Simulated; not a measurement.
BaF₂ (fluorite, Fm-3m) at seven volumes, DFT-PBE with PAW potentials, scaled uniformly. One row is withheld.

| V (Å³/atom) | P (GPa) | gap on the k-mesh (eV) |
|---|---|---|
| 18.482 | 6.37 | 7.15 |
| 19.092 | 3.87 | 7.00 |
| 19.701 | 1.77 | 6.87 |
| 20.310 | 0.00 | 6.73 |
| 20.919 | -1.49 | 6.60 |
| 21.529 | -2.74 | 6.47 |
| 22.138 | ? | ? |

Question: Fit the shown pressures and predict the withheld one.

Answer: P = (3/2)B₀(x^(7/2) − x^(5/2))[1 + (3/4)(B′ − 4)(x − 1)] with x = (V₀/V)^(2/3). Least squares on the six rows gives V₀ = 20.311 Å³/atom, B₀ = 54.0 GPa, B′ = 4.73. At V = 22.138, x = 0.9442 and P = -3.80 GPa. The run itself gave -3.79 GPa.

Question: Do the same for the gap.

Answer: A parabola in y = ln(V/V₀) gives E_g = 6.73 + (-4.4)y + (0)y² eV; at y = 0.0861 that is 6.35 eV. The run gave 6.35 eV.

The cell was relaxed with PBE under the symmetry of its start. Scalar-relativistic: spin–orbit coupling is off unless named, which matters more the heavier the elements.

Potentials: the later of the program's two PAW sets.
